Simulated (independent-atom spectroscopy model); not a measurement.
Model calculation of the refractive index n = 1 − δ + i β from Henke atomic scattering factors, independent atoms; the tables cover 30 eV to 30 keV.

The intended calculation: Nb₄Co₄Si₇, density 6.885 g/cm³, photon energy 1486.7 eV.

Q: The run returned δ = 5.273e-01 and β = 9.514e-02. What was wrong with the input?

A: The density was typed in kg/m³, 1000 times too large, and δ and β scale with it. The sound input gives δ = 5.273e-04 and β = 9.514e-05. The typed input was:

```yaml
formula: Nb4Co4Si7
density: 6885   # g/cm3
photon_energy: 1486.7   # eV
```
